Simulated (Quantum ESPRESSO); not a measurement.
**Electric field gradients in BiClO (changed cell)**

```
CELL_PARAMETERS angstrom
      3.89340     0.00000     0.00000
      0.00000     3.89340     0.00000
      0.00000     0.00000     7.49319
ATOMIC_POSITIONS crystal
  Bi 0.00000 0.50000 0.82696
  Bi 0.50000 0.00000 0.17304
  Cl 0.50000 0.00000 0.65358
  Cl 0.00000 0.50000 0.34642
  O  0.00000 0.00000 0.00000
  O  0.50000 0.50000 0.00000
```
The cell was made here from a computed Materials Project entry: Bi1 and its equivalents moved by 0.04 Å along (0.00, 0.00, -1.00), space group kept. The parent is BiClO in P4/nmm; whether this form has been observed was not checked. Stability against distortions was not tested.

Convention: |Vzz| is the largest principal value, η_Q = (Vxx − Vyy)/Vzz, |C_Q| = |eQVzz/h|. Cores are frozen. Against all-electron runs on small test molecules, this scheme's |Vzz| missed by −3 to −9 % on Cl, −2 to +6 % on O. Bi had no test against all-electron runs. Spin–orbit coupling is left out, a limit on Bi.

Quadrupole moments taken as inputs (sizes, barn, from the tables of PySCF and pymatgen): ²⁰⁹Bi 0.516, ³⁵Cl 0.0817, ¹⁷O 0.0256.

### Question
What do the calculations give at each independent site (field gradients by the PAW reconstruction of the field gradient on a scalar-relativistic PBE ground state (a modified build of Quantum ESPRESSO, JTH datasets), 25 Ha, k-mesh 6×6×3 through Γ)?

### Answer
| site | site symmetry | Vzz (10²¹ V/m²) | η_Q | ∣C_Q∣ (MHz) |
|---|---|---|---|---|
| Bi (atoms 1, 2) | 4mm | -12.24 | 0.00 | 153 (²⁰⁹Bi) |
| Cl (atoms 3, 4) | 4mm | -3.90 | 0.00 | 7.70 (³⁵Cl) |
| O (atoms 5, 6) | -4m2 | 0.32 | 0.00 | 0.20 (¹⁷O) |
